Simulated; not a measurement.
A starting guess for Ru:

```
CELL_PARAMETERS angstrom
      2.70000     0.00000     0.00000
     -1.35000     2.33827     0.00000
      0.00000     0.00000    17.60000
ATOMIC_POSITIONS crystal
  Ru 0.00000 0.00000 0.68750
  Ru 0.33333 0.66667 0.81250
  Ru 0.66667 0.33333 0.93750
  Ru 0.33333 0.66667 0.06250
  Ru 0.66667 0.33333 0.18750
  Ru 0.00000 0.00000 0.31250
  Ru 0.33333 0.66667 0.43750
  Ru 0.66667 0.33333 0.56250
```

Q: What pressure and largest force component does DFT-PBEsol with PAW potentials find here?

A: -11.9 GPa and 0.46 eV/Å.

Q: Cell and atoms are relaxed under the start's symmetry. What changes?

A: The volume shrinks by 3.7 % and the energy changes by -25 meV/atom; space group P-3m1. Structure at the end of this first relaxation, on a coarse k-mesh:
```
CELL_PARAMETERS angstrom
      2.67235     0.00000     0.00000
     -1.33618     2.31433     0.00000
      0.00000     0.00000    17.29645
ATOMIC_POSITIONS crystal
  Ru 0.00000 0.00000 0.68802
  Ru 0.33333 0.66667 0.81504
  Ru 0.66667 0.33333 0.93942
  Ru 0.33333 0.66667 0.06058
  Ru 0.66667 0.33333 0.18496
  Ru 0.00000 0.00000 0.31198
  Ru 0.33333 0.66667 0.43678
  Ru 0.66667 0.33333 0.56322
```

The start of the workflow was typed in or built on a structure type; neither database checked (COD, Materials Project) lists it. It is not the phase usual at ambient conditions (space group No. 194). The cell was relaxed with PBEsol under the symmetry of its start; whether a distortion lowers the energy is not shown. No spin polarisation was allowed.

Potentials: the later of the program's two PAW sets.
